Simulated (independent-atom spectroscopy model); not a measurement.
**AgSbTe₃Pb: electron backscattering and penetration**

Material: AgSbTe₃Pb, density 7.313 g/cm³ (from a DFT-relaxed cell). Monte Carlo simulation with 6000 electron tracks, free-atom Dirac elastic cross sections and the Joy-Luo stopping power; no straggling, secondaries or channelling.

Beam tilt 0° from the normal.

```tsv
beam (keV)	backscatter coefficient	mean exit energy / beam energy	depth holding 99 % of tracks (nm)	median deposition depth (nm)	radius holding 90 % of exits (nm)
15	0.42	0.75	860	250	440
25	0.44	0.76	1900	560	1000
50	0.43	0.76	5900	1700	3200
```

Run: 2.5 s of CPU time on 1 thread of Intel(R) Xeon(R) Processor @ 2.60GHz (shared host), peak memory 0.87 GiB.
